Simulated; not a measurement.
## ZnNi at several levels of theory

One geometry, relaxed with PBE, and single points on it; plane waves with PAW potentials, scalar-relativistic unless the row names spin-orbit coupling. Collinear spin, which adds to the cost, in r2SCAN; no spin polarisation in PBE, PBEsol. Meshes are on the primitive cell of 2 atoms. Gaps are the least over mesh and band path; pressure is positive in compression. Smearing is Gaussian, 0.10 eV.

```
CELL_PARAMETERS angstrom
2.89072 0.00000 0.00000
0.00000 2.89072 0.00000
0.00000 0.00000 2.89072
ATOMIC_POSITIONS crystal
Zn 0.50000 0.50000 0.50000
Ni 0.00000 0.00000 0.00000
```

```csv
level,cutoff (eV),k mesh,gap (eV),pressure (GPa),largest moment (μB),rough cost with bands (core-min)
PBE,420,14×14×14,0,0.0,0.00,0.4
```

Question: What do r2SCAN, PBEsol give on the same cell?

Answer:
```tsv
level	cutoff (eV)	k mesh	gap (eV)	pressure (GPa)	largest moment (μB)	rough cost with bands (core-min)
r2SCAN	500	14×14×14	0	-6.5	0.23	1.4
PBEsol	420	14×14×14	0	-7.8	0.00	0.4
```

The state reached may not be the lowest one. 

Hardware used for the timed runs behind this: one thread of Arm Neoverse V1. The hosts were shared, and the program was a development build.
